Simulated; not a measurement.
Screening candidate structures of Si₆As

Method: DFT PBE, scalar-relativistic, plane waves, PAW. The screen uses 420 eV, coarse Γ-centred meshes (up to 0.6 Å⁻¹ on the start cell), Gaussian smearing of 0.2 eV, tolerances of 0.08 eV/Å and 0.8 GPa and 16 steps at most, with the symmetry of each start kept. No spin polarisation. Energies are free energies per atom, good to about 0.1 eV/atom between metallic cells, end volumes are rough, and groups of ends are read at 0.1 Å.

The candidates are structure types from databases with the species swapped, cells proposed by chemical analogy and random cells on Wyckoff sites, with guessed sizes.

| # | made from | sites | V start (Å³/atom) |
| --- | --- | --- | --- |
| 1 | random sites (R-3m) | Si 9e, 3a, 6c; As 3b | 18.7 |
| 2 | CeB6 cell (Pm-3m) | Si 6e; As 1b | 15.1 |
| 3 | random sites (Fm-3m) | Si 24e; As 4a | 19.2 |
| 4 | random sites (C2/m) | Si 4f, 2c, 4i, 2a; As 2d | 18.5 |
| 5 | random sites (P-6m2) | Si 6l; As 1f | 15.9 |
| 6 | random sites (P6mm) | Si 2b, 2b, 1a, 1a; As 1a | 17.5 |
| 7 | random sites (I4/mmm) | Si 8j, 4e; As 2a | 16.5 |
| 8 | Ti6O cell (P-31m) | Si 6k; As 1a | 18.8 |
| 9 | random sites (P6/mmm) | Si 3f, 3g; As 1b | 17.9 |
| 10 | random sites (F222) | Si 8g, 8i, 8f; As 4d | 17.4 |
| 11 | RhF6 cell (Im-3m) | Si 12e; As 2a | 21.9 |
| 12 | random sites (P-6m2) | Si 6n; As 1a | 20.0 |
| 13 | random sites (Amm2) | Si 8f, 4e; As 2b | 18.9 |
| 14 | random sites (P-6m2) | Si 6n; As 1f | 17.8 |
| 15 | random sites (Amm2) | Si 4c, 8f; As 2a | 19.9 |
| 16 | random sites (Pm-3m) | Si 6e; As 1a | 16.1 |
| 17 | SiB6 cell (Pm-3m) | Si 6f; As 1a | 18.8 |
| 18 | random sites (P-3m1) | Si 6i; As 1a | 20.1 |
| 19 | random sites (Fm-3m) | Si 24e; As 4b | 19.0 |
| 20 | proposed by analogy (Cmcm) | Si 8f, 8f, 8f; As 4c | 18.6 |
| 21 | random sites (R-3m) | Si 18f; As 3b | 18.8 |
| 22 | random sites (Immm) | Si 8n, 2a, 2b; As 2d | 20.2 |
| 23 | random sites (F-43m) | Si 24f; As 4c | 16.8 |
| 24 | proposed by analogy (P-3m1) | Si 2d, 2d, 2c, 2d, 2d, 2c; As 2d | 20.4 |
| 25 | random sites (P-6m2) | Si 2i, 3j, 1c; As 1f | 20.1 |
| 26 | Zn6Mo cell (Fm-3m) | Si 24d; As 4a | 17.2 |
| 27 | random sites (P-1) | Si 1c, 1e, 2i, 2i; As 1d | 19.2 |
| 28 | random sites (I4/mmm) | Si 4d, 8f; As 2a | 18.8 |
| 29 | random sites (P-62m) | Si 6i; As 1b | 16.9 |
| 30 | random sites (P4/mmm) | Si 1c, 2e, 2f, 1b; As 1a | 16.0 |
| 31 | random sites (P6/mmm) | Si 6l; As 1a | 18.4 |

Question: Which candidates end lowest after the short relaxation, and how do the others rank?

Answer: The lowest end has space group P-3m1 (No. 164) and 21.5 Å³/atom; only candidate 24 reaches it. The lowest start before relaxing, candidate 24, is that one.

```csv
#,E start (eV/atom),E end (eV/atom),end group,V end (Å³/atom),finished,same end as
24,0.02,0.00,P-3m1,21.5,yes,-
20,0.33,0.30,Cmcm,18.7,yes,-
28,0.55,0.35,I4/mmm,17.5,yes,-
8,1.24,0.39,P6/mmm,16.7,yes,-
27,1.30,0.40,P-1,18.0,yes,-
13,12.40,0.40,Amm2,21.3,stopped early,-
22,1.51,0.41,Immm,18.9,yes,-
15,2.91,0.42,Amm2,18.7,stopped early,-
29,2.05,0.42,P-62m,17.5,yes,-
30,1.67,0.44,Pm-3m,17.8,yes,-
10,1.50,0.48,F222,18.2,yes,-
9,2.51,0.49,P6/mmm,17.1,stopped early,-
14,7.65,0.49,P-6m2,21.2,yes,-
1,0.78,0.50,R-3m,15.9,yes,-
18,2.38,0.54,P-3m1,20.9,yes,-
6,1.17,0.54,P6mm,17.6,yes,-
26,0.55,0.55,Fm-3m,16.8,yes,-
23,2.69,0.55,Fm-3m,16.9,yes,26
4,3.94,0.57,C2/m,17.0,stopped early,-
5,7.24,0.57,P6/mmm,18.9,stopped early,-
21,2.68,0.62,R-3m,22.2,yes,-
12,2.64,0.63,P-6m2,25.7,yes,-
7,3.28,0.65,I4/mmm,20.8,yes,-
19,8.38,0.65,Fm-3m,25.2,yes,-
3,11.29,0.65,Fm-3m,25.1,yes,19
31,11.04,1.06,P6/mmm,20.7,stopped early,-
25,5.90,1.09,P-6m2,32.4,yes,-
2,3.24,1.12,Pm-3m,27.1,yes,-
17,2.05,1.19,Pm-3m,30.8,yes,-
11,2.80,1.49,Im-3m,25.3,yes,-
16,12.11,1.77,Pm-3m,51.0,yes,-
```

Energies count from the lowest end; groups are read at 0.1 Å. Cells stopped early, at the step cap or the time limit, are upper bounds. Ends are matched loosely, so a merged end can be a slightly distorted copy, and ends listed apart can be strained forms of one structure.

No dispersion correction is applied, so the spacing and binding between layers, chains or molecules are poorly described (P-3m1), and this can change margins and order among such cells. The runs shown took about 41 CPU minutes on Intel(R) Xeon(R) Processor @ 2.50GHz (Skylake/Cascade Lake), a shared host. Some candidate types were left out of the draw beforehand, so a known form may be missing.
